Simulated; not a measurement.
This cell of BaClF (space group P4/nmm) is off equilibrium:

```yaml
crystal:
  lattice:
    - [8.56714, 0.00000, 0.00000]
    - [4.28357, 4.28357, 0.00000]
    - [0.00000, 0.00000, 7.03814]
  atoms:
    - { symbol: Ba, position: [0.75000, 0.50000, 0.79422] }
    - { symbol: Ba, position: [0.25000, 0.50000, 0.79422] }
    - { symbol: Ba, position: [0.25000, 0.00000, 0.20417] }
    - { symbol: Ba, position: [0.75000, 0.00000, 0.20740] }
    - { symbol: Cl, position: [0.25000, 0.00000, 0.65097] }
    - { symbol: Cl, position: [0.75000, 0.00000, 0.64711] }
    - { symbol: Cl, position: [0.75000, 0.50000, 0.35096] }
    - { symbol: Cl, position: [0.25000, 0.50000, 0.35096] }
    - { symbol: F, position: [0.01634, 0.00000, 0.00000] }
    - { symbol: F, position: [0.48366, 0.00000, 0.00000] }
    - { symbol: F, position: [0.01634, 0.46732, 0.00000] }
    - { symbol: F, position: [0.48366, 0.53268, 0.00000] }
```

Level of theory: LDA (plane waves to 420 eV, PAW, scalar-relativistic). k mesh 8×8×5 (Γ-centred), Fermi-Dirac smearing 0.05 eV. Stress and pressure are positive under compression. BaClF was relaxed with its symmetry unable to fall.

Q: Predict the force on every atom, in eV/Å.

A: 
| atom | Fx | Fy | Fz |
|---|---|---|---|
| Ba1 | 0.000 | 0.000 | 0.020 |
| Ba2 | 0.000 | 0.000 | 0.020 |
| Ba3 | 0.000 | 0.000 | 0.814 |
| Ba4 | 0.000 | 0.000 | -0.324 |
| Cl5 | 0.000 | 0.000 | -0.173 |
| Cl6 | 0.000 | 0.000 | 0.154 |
| Cl7 | 0.000 | 0.000 | -0.001 |
| Cl8 | 0.000 | 0.000 | -0.001 |
| F9 | -0.930 | 0.000 | -0.127 |
| F10 | 0.930 | 0.000 | -0.127 |
| F11 | 0.000 | 0.930 | -0.127 |
| F12 | 0.000 | -0.930 | -0.127 |

Q: Give the stress tensor in GPa and the pressure.

A: 
```
   0.34     0.00     0.00
   0.00     0.34     0.00
   0.00     0.00     0.44
```
The pressure, a third of the trace, is 0.38 GPa.

(For displaced atoms, the force is minus the slope of the energy, and its curvature is a force constant, which sets phonon frequencies.)
